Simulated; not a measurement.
Brookite TiO2 in space group Pbca (No. 61; Ti on 8c, O on 8c, O on 8c) under volume change, PBEsol (plane waves, PAW), shape and atoms relaxed at each volume.

```
V (Å³/atom)  E − E(relaxed) (meV/atom)  P (GPa)  gap on the k-mesh (eV)
-----------  -------------------------  -------  ----------------------
9.682                             66.0    22.87                    2.33
10.001                            28.2    14.84                    2.33
10.320                             6.7     6.90                    2.34
10.639                             0.0     0.00                    2.35
10.958                             6.0    -5.79                    2.38
11.278                            22.2   -10.26                    2.44
11.597                            45.8   -13.17                    2.53
```

Task: What does a third-order Birch–Murnaghan fit to the pressures at all seven volumes give for V₀, B₀ and B′?

Result: V₀ = 10.65 Å³/atom, B₀ = 196 GPa, B′ = 4.7. The form follows these pressures only roughly: around the relaxed volume they change more steeply than the fit does, so this B₀ is an effective value for the whole range and lies below the bulk modulus at zero pressure.

The cell was relaxed with PBEsol under the symmetry of its start. No spin polarisation was allowed.

Potentials: the earlier of the program's two PAW sets. The files were generated under PBE; for other functionals the program regenerates the frozen cores, and for LDA and PBEsol the local potential too.
